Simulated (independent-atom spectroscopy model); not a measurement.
**LiMnCSO₇: X-ray fluorescence**

Material: LiMnCSO₇, density 2.409 g/cm³ (from a DFT-relaxed cell). Calculated with the Sherman equation for a thick sample under monochromatic light: primary fluorescence only, ideal detector. Only a fixed set of main lines is modelled (Kα, Kβ; from Sc Lℓ, Lη, Lα, Lβ1-4,6,15, Lγ1-3; from Gd Mα and Mβ, which are rough), and Siegbahn partners within 80 eV are merged at their weighted mean. Lines under 1 keV or 0.3 % are left out.

Conditions: 59.54 keV photons, incidence 30°, take-off 60° from the surface.

| energy (keV) | assignment | relative intensity | depth (μm) |
| --- | --- | --- | --- |
| 2.307 | S Kα1,2 | 0.50 | 6.7 |
| 5.895 | Mn Kα1,2 | 100.0 | 52 |
| 6.490 | Mn Kβ1,3 | 17.5 | 69 |

The depth is the 1/e sampling depth of each line in this geometry.

No peak is listed for Li, C, O: its lines are not excited, lie outside the range or fall under the cut.
